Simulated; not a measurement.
A plane-wave DFT run (scalar-relativistic PAW potentials unless the input names others): input and command.

```yaml
crystal:
  lattice:
    - [5.6083822215, 0.0, 0.0]
    - [0.0, 5.6083822215, 0.0]
    - [0.0, 0.0, 5.6083822215]
  atoms:
    - { symbol: K, position: [0.0, 0.5, 0.5] }
    - { symbol: K, position: [0.5, 0.0, 0.5] }
    - { symbol: K, position: [0.5, 0.5, 0.0] }
    - { symbol: Ta, position: [0.0, 0.0, 0.0] }
basis:
  ecutwfc: 420
kpoints:
  mp_grid: { grid: [8, 8, 8] }
hamiltonian:
  xc: pbe
scf:
  occupations: { method: gaussian, width: 0.1 }
  max_iter: 60
output:
  forces: true
  eigenvalues: true
  stress: true
ENCUT: 0.3
```

```bash
dft run input.yaml --threads 1 --pin off --max-ram 2560MiB --backend cpu --events-out ev --progress --plain --runs-dir out
```

Question: What will the program do with this input?

Answer: The program refuses it, because of a keyword of another program (ENCUT: not typed → 0.3). Without that key it is accepted.

Abridged log:
```
Error: YAML parse error: error: line 24 column 1: unknown field `ENCUT`, expected one of crystal, accuracy, basis, kpoints, hamiltonian, magnetization, projection, total_charge, correlation, batch, efield, external_charges, scf, relax, neb, saddle, md, ramp, phonons, dielectric, real_time, elastic, magnetic_configurations, gw, evaluate, workflow, output, checkpoint, execution
  --> <input>:24:1
   |
22 |   eigenvalues: true
23 |   stress: true
24 | ENCUT: 0.3
   | ^ unknown field `ENCUT`, expected one of crystal, accuracy, basis, kpoints, hamiltonian, magnetization, projection, total_charge, correlation, batch, efield, external_charges, scf, relax, neb, saddle, md, ramp, phonons, dielectric, real_time, elastic, magnetic_configurations, gw, evaluate, workflow, output, checkpoint, execution
```